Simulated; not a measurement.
AlZnInO4:
```cif
data_Al3In3O12Zn3
_chemical_formula_sum 'In3 Al3 Zn3 O12'
_space_group_name_H-M_alt 'R3m :H'
_space_group_IT_number 160
_space_group_name_Hall 'R 3 -2"'
_cell_length_a 3.25648
_cell_length_b 3.25648
_cell_length_c 25.61506
_cell_angle_alpha 90.000
_cell_angle_beta 90.000
_cell_angle_gamma 120.000
loop_
_atom_site_label
_atom_site_type_symbol
_atom_site_symmetry_multiplicity
_atom_site_Wyckoff_symbol
_atom_site_fract_x
_atom_site_fract_y
_atom_site_fract_z
_atom_site_occupancy
In1 In 3 a 0.00000 0.00000 0.00430 1
Al1 Al 3 a 0.00000 0.00000 0.78720 1
Zn1 Zn 3 a 0.00000 0.00000 0.21837 1
O1 O 3 a 0.00000 0.00000 0.86083 1
O2 O 3 a 0.00000 0.00000 0.12050 1
O3 O 3 a 0.00000 0.00000 0.71384 1
O4 O 3 a 0.00000 0.00000 0.29497 1
```
(The calculation used a cell of 7 atoms; values per cell refer to that cell.)

Relaxed with PBEsol.

Q: Decompose the optical modes at the zone centre into irreducible representations, and say which are infrared and Raman allowed.

A: Point group 3m: Γ_opt = 6A1 + 6E. Infrared: A1, E. Raman: A1, E.

Q: Assign frequencies (DFPT, the unnamed program at the PBEsol level (PAW); without the LO–TO term).

A: E 93, E 186, A1 221, A1 236, E 348, E 388, E 437, A1 470, A1 540, E 562, A1 618, A1 674 cm⁻¹.

A made-up cell: these elements were put on the sites of a structure type; neither database checked (COD, Materials Project) lists it. Whether it is the stable phase at ambient conditions was not checked. The cell was relaxed with PBEsol under the symmetry of its start; of distortions, only those at the zone centre were tested.

Potentials: the earlier of the program's two PAW sets. The files were generated under PBE; for other functionals the program regenerates the frozen cores, and for LDA and PBEsol the local potential too.
